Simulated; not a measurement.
AlN (rock salt), relaxed and computed with several functionals (plane waves, PAW).

| functional | a (Å) | gap (eV) | ΔH_f (eV/atom) | B₀ by P(V) fit (GPa) |
|---|---|---|---|---|
| r²SCAN | [?] | [?] | [?] | [?] |
| PBEsol | 4.045 | 4.55 | -1.36 | 263 |
| PBE | 4.071 | 4.44 | -1.19 | 251 |

Question: Complete the blanks.

Answer: 
- r²SCAN, a (Å): 4.038
- r²SCAN, gap (eV): 5.52
- r²SCAN, ΔH_f (eV/atom): -1.46
- r²SCAN, B₀ by P(V) fit (GPa): 276

Not the usual ambient phase: AlN, rock salt. All cells were relaxed under the symmetry of their starts (and spin orders); stability against distortions was not tested throughout.

Potentials: the later of the program's two PAW sets.

The program is a plane-wave DFT code.

Formation energies count from the lowest solids of the elements computed at the same level, not from gases.
